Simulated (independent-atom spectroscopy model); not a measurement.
Simulated for a thin foil from relativistic binary-encounter-Bethe cross sections with tabulated yields, Coster-Kronig feeding and branching; no absorption or detector response. Only a fixed set of main lines is modelled (Kα, Kβ; from Sc Lℓ, Lη, Lα, Lβ1-4,6,15, Lγ1-3; from Gd Mα and Mβ, which are rough), and Siegbahn partners within 80 eV are merged at their weighted mean. Lines under 0.5 % are left out. Conditions: 200 keV beam, spectrum up to 40 keV.

Q: Every element of the compound shows at least one peak. Which elements are present, and in what ratio?

| energy (keV) | relative intensity |
| --- | --- |
| 0.277 | 17.9 |
| 0.392 | 27.3 |
| 1.487 | 100.0 |
| 1.554 | 1.3 |

In this model the signal per atom, relative to the largest, is 0.478 for the peak at 0.277, 0.546 for the peak at 0.392, 1.00 for the peak at 1.487.

A: Al₈C₃N₄. Assignments: 0.277 C Kα1,2, 0.392 N Kα1,2, 1.487 Al Kα1,2, 1.554 Al Kβ1,3. Intensity over signal per atom gives C 17.9/0.478 ≈ 38, N 27.3/0.546 ≈ 50, Al 100.0/1.00 ≈ 100, in the ratio 3 : 4 : 8.
